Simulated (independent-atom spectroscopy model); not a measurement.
# Sr₂CeEuCu₂RuO₁₀: electron backscattering and penetration

Material: Sr₂CeEuCu₂RuO₁₀, density 6.462 g/cm³ (from a DFT-relaxed cell). Monte Carlo simulation with 6000 electron tracks, free-atom Dirac elastic cross sections and the Joy-Luo stopping power; no straggling, secondaries or channelling.

Beam tilt 60° from the normal.

| beam (keV) | backscatter coefficient | mean exit energy / beam energy | depth holding 99 % of tracks (nm) | median deposition depth (nm) | radius holding 90 % of exits (nm) |
| --- | --- | --- | --- | --- | --- |
| 20 | 0.52 | 0.79 | 1300 | 350 | 800 |
| 30 | 0.53 | 0.79 | 2400 | 670 | 1500 |
| 50 | 0.54 | 0.80 | 6100 | 1600 | 3500 |

Run: 2.3 s of CPU time on 1 thread of Intel(R) Xeon(R) Processor @ 2.60GHz (shared host), peak memory 0.87 GiB.
